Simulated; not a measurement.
In3GaSbAs3 in space group Pmm2 (No. 25; Pearson symbol oP8) at seven volumes, the unnamed program at the PBEsol level (PAW), shape and atoms relaxed at each. One row is withheld.

```json
[
 {"V (Å³/atom)": "25.739", "P (GPa)": "6.39"},
 {"V (Å³/atom)": "26.587", "P (GPa)": "?"},
 {"V (Å³/atom)": "27.436", "P (GPa)": "1.78"},
 {"V (Å³/atom)": "28.284", "P (GPa)": "0.00"},
 {"V (Å³/atom)": "29.133", "P (GPa)": "-1.49"},
 {"V (Å³/atom)": "29.981", "P (GPa)": "-2.75"},
 {"V (Å³/atom)": "30.830", "P (GPa)": "-3.80"}
]
```

### Question
Fit the shown pressures and predict the withheld one.

### Answer
Third-order Birch–Murnaghan: P = (3/2)B₀(x^(7/2) − x^(5/2))[1 + (3/4)(B′ − 4)(x − 1)] with x = (V₀/V)^(2/3). Least squares on the six rows gives V₀ = 28.286 Å³/atom, B₀ = 54.13 GPa, B′ = 4.74. At V = 26.587, x = 1.0422 and P = 3.88 GPa. The run itself gave 3.89 GPa.

The start of the workflow was typed in or built on a structure type; neither database checked (COD, Materials Project) lists it. Whether it is the stable phase at ambient conditions was not checked. Symmetry was held in the PBEsol relaxation; whether a distortion lowers the energy is not shown. Spin–orbit coupling is left out wherever it is not named.

Potentials: the earlier of the program's two PAW sets. The files were generated under PBE; for other functionals the program regenerates the frozen cores, and for LDA and PBEsol the local potential too.
